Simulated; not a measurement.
Polymorphs of SnC, each relaxed with PBEsol in a plane-wave PAW code:

A: wurtzite (P6_3mc)
a = b = 3.553 Å, c = 5.818 Å, α = β = 90.00°, γ = 120.00°

```json
[
 {"atom": "Sn", "site": "2b", "symmetry": "3m.", "x": "0.3333", "y": "0.6667", "z": "0.0003"},
 {"atom": "C", "site": "2b", "symmetry": "3m.", "x": "0.6667", "y": "0.3333", "z": "0.1247"}
]
```

B: CsCl type (Pm-3m)
a = 3.0565 Å, b = 3.0565 Å, c = 3.0565 Å, α = 90.00°, β = 90.00°, γ = 90.00°

```csv
atom,site,symmetry,x,y,z
Sn,1a,m-3m,0.0000,0.0000,0.0000
C,1b,m-3m,0.5000,0.5000,0.5000
```

### Question
Order them by energy per atom at 0 K (lowest first) at the level PBEsol.

### Answer
A (+0 meV/atom), B (+1256 meV/atom)

### Question
Give each one's gap.

### Answer
A 0.96 eV; B no gap.

Constructed cells (a structure type filled with these elements, in neither database checked): B. Typed or built starts, not in the databases checked: A. Unstable at this level: B. All cells were relaxed under the symmetry of their starts (and spin orders); stability against distortions was not tested throughout. Scalar-relativistic: spin–orbit coupling is off unless named, which matters more the heavier the elements.

Energies hold the estimated change up to a 700 eV cutoff; steps of a few meV lie near the error of the meshes.

Potentials: the earlier of the program's two PAW sets. The files were generated under PBE; for other functionals the program regenerates the frozen cores, and for LDA and PBEsol the local potential too.
